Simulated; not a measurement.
HfO₂ in space group P4_2/nmc (No. 137; Hf on 2a, O on 4d) at seven volumes, LDA (plane waves, PAW), shape and atoms relaxed at each. One row is withheld.

| V (Å³/atom) | P (GPa) | gap on the k-mesh (eV) |
|---|---|---|
| 9.686 | 26.29 | 4.28 |
| 10.005 | 15.87 | 4.35 |
| 10.324 | 7.19 | 4.42 |
| 10.644 | -0.01 | 4.49 |
| 10.963 | -5.90 | 4.54 |
| 11.282 | -10.66 | 4.55 |
| 11.602 | ? | ? |

Fit the shown pressures and predict the withheld one.

P = (3/2)B₀(x^(7/2) − x^(5/2))[1 + (3/4)(B′ − 4)(x − 1)] with x = (V₀/V)^(2/3). Least squares on the six rows gives V₀ = 10.645 Å³/atom, B₀ = 216 GPa, B′ = 5.44. At V = 11.602, x = 0.9442 and P = -14.71 GPa. The run itself gave -14.43 GPa.

Do the same for the gap.

A parabola in y = ln(V/V₀) gives E_g = 4.48 + (1.6)y + (-6)y² eV; at y = 0.0861 that is 4.58 eV. The run gave 4.56 eV.

This is a known high-temperature phase of the composition, computed here without thermal motion, under compression and tension as the pressures show. The LDA relaxation kept the symmetry of its start; phonons on a q-mesh, run only at 10.644 Å³/atom, show no instability there. The run is not spin-polarised. Scalar-relativistic: spin–orbit coupling is off unless named, which matters more the heavier the elements.

Potentials: the earlier of the program's two PAW sets. The files were generated under PBE; for other functionals the program regenerates the frozen cores, and for LDA and PBEsol the local potential too.
